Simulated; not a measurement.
## Polymorphs of Y2SiO

Computed with DFT PBE, scalar-relativistic, plane waves, PAW. All cells share a 420 eV cutoff and Γ-centred k meshes spaced at most about 0.3 Å⁻¹ (about 0.25 or finer for metals, 2π included). No spin polarisation.

Formation energies are uncorrected and refer to the elements' standard structures at the same level (O₂ as a molecule).

All energies are static (0 K, no zero-point motion). Only the structures computed here compete, so a lower one can exist. For metals, differences of a few meV/atom aren't resolved.

Invented guesses were relaxed alike, and ends that match in structure were merged. ΔE counts from the first row. Coordination counts Si or Y atoms around O (for each partner element, those within 1.25 times its shortest distance or 1.15 times the sum of covalent radii, where it is the nearest in units of that sum or under 1.3). The ends were matched against large subsets of the Crystallography Open Database and the Materials Project, so a missing match doesn't prove that a structure is unreported.

| # | reached from | type and space group | atoms | Å³/atom | coordination | ΔE (meV/atom) | gap on mesh (eV) | in databases |
| --- | --- | --- | --- | --- | --- | --- | --- | --- |
| 1 | random cell | P-4m2 (No. 115) | 4 | 20.8 | O 4 | 0 | 0.00 | no match |
| 2 | EuTe2Pb type (P4/mmm) | P4/mmm (No. 123) | 4 | 19.9 | O 6 | 215 | 0.00 | no match |
| 3 | Ca2PtAu type (Amm2) | Amm2 (No. 38) | 4 | 19.5 | O 5 | 218 | 0.00 | no match |
| 4 | MnAlIr2 type (P4/mmm) | P4/mmm (No. 123) | 4 | 17.0 | O 8 | 473 | 0.00 | no match |
| 5 | random cell | P6/mmm (No. 191) | 4 | 22.5 | O 2 | 1610 | 0.00 | no match |

The lowest: Space group P-4m2 (No. 115), tetragonal, a = 4.646 Å, c = 3.861 Å. Around Y lie 2 O at 2.33 Å, 2 Si at 2.92 Å and 2 Si at 3.13 Å; Si is surrounded by 4 Y at 2.92 Å and 4 Y at 3.13 Å; O has 4 Y at 2.33 Å. Its energy over the elements is −1.75 eV/atom. Whether it is stable depends on the other phases of the system, which aren't compared here. An observed structure of this formula, if there is one, may be missing.

```yaml
crystal:
  lattice:
    - [4.64645, 0.00000, 0.00000]
    - [0.00000, 4.64645, 0.00000]
    - [0.00000, 0.00000, 3.86072]
  atoms:
    - { symbol: Y, position: [0.00000, 0.50000, 0.45703] }
    - { symbol: Y, position: [0.50000, 0.00000, 0.54297] }
    - { symbol: Si, position: [0.00000, 0.00000, 0.00000] }
    - { symbol: O, position: [0.50000, 0.50000, 0.50000] }
```

The second: Space group P4/mmm (No. 123), tetragonal, a = 3.821 Å, c = 5.455 Å. Y on its first site has 4 O at 2.70 Å and 2 Si at 2.73 Å; Y on its second site has 4 Si at 2.70 Å and 2 O at 2.73 Å; Si has 6 Y at 2.70–2.73 Å; O has 6 Y at 2.70–2.73 Å. Counting Si or Y atoms around O, the first has O 4 and the second has O 6. Cells relaxed within their symmetry can be saddle points. Some candidate types were left out of the draw beforehand, so a known form may be missing.
